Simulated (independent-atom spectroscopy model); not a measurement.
Simulated: refractive index n = 1 − δ + i β from Henke atomic scattering factors, independent atoms; the tables cover 30 eV to 30 keV.

The intended calculation: GaFe₂Co₄Si, density 8.083 g/cm³, photon energy 1486.7 eV.

Q: This was typed. What does the program do?

```yaml
formula: GaFe4Co2Si
density: 8.083   # g/cm3
photon_energy: 1486.7   # eV
```

A: It runs and returns δ = 6.698e-04, β = 1.945e-04. The atom counts were typed in reverse order, GaFe₄Co₂Si for GaFe₂Co₄Si. The sound input gives δ = 6.652e-04 and β = 1.987e-04.
